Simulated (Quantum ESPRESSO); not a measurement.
# Kohn-Sham bands of C monolayer

```yaml
crystal:
  lattice:
    - [2.46638, 0.00000, 0.00000]
    - [-1.23319, 2.13595, 0.00000]
    - [0.00000, 0.00000, 14.00026]
  atoms:
    - { symbol: C, position: [0.00000, 0.00000, 0.99999] }
    - { symbol: C, position: [0.66667, 0.33333, 0.00001] }
```

Cell from Materials Project (mp-2516584), symmetrised, no further relaxation. Computed values, not measurements, from PBEsol: Quantum ESPRESSO (norm-conserving PseudoDojo potentials, cutoff 66 Ry, no spin polarisation, no spin-orbit coupling) on a Γ-centred 18×18×1 mesh, then Wannier90. Density: 18×18×1 mesh, cold smearing 0.01 Ry. The layer is cut from the bulk entry, unrelaxed, and repeats every 14.0 Å along c.

Question: List the Kohn-Sham levels between −8 and 3.0 eV relative to the Fermi level at the high-symmetry points, as a band run of pw.x on that density gives them (levels within 2 meV counted together).

Answer: 
```csv
point,k (reciprocal lattice),levels (eV)
Γ,0.000 0.000 0.000,"-7.68, -3.02 (×2)"
M,0.500 0.000 0.000,"-6.43, -2.39, 1.64"
K,0.333 0.333 0.000,-0.02 (×2)
```
